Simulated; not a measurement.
Each is relaxed and computed with PBEsol in a plane-wave PAW code. Which is the only one that comes out as a metal at this level?
(A) InAs, wurtzite
(B) SiGe, wurtzite
(C) BAs, P6_422 (B on 3c, As on 3d)
(D) GaAs, P4_2/mnm (Ga on 4g, As on 4f)

A, InAs, wurtzite. InAs: metal in PBEsol, which wrongly closes the gap of this narrow-gap semiconductor; SiGe: gap 0.35 eV (indirect); GaAs: gap 0.48 eV; BAs: gap 0.31 eV (indirect). Typed or built starts, not in the databases checked: GaAs, P4_2/mnm (Ga on 4g, As on 4f); BAs, P6_422 (B on 3c, As on 3d). Not the usual ambient phase: InAs, wurtzite; GaAs, P4_2/mnm (Ga on 4g, As on 4f); BAs, P6_422 (B on 3c, As on 3d). Standing as an ambient phase not checked: SiGe, wurtzite. All cells were relaxed under the symmetry of their starts (and spin orders); stability against distortions was not tested throughout. Spin–orbit coupling is left out wherever it is not named.

Potentials: the later of the program's two PAW sets.
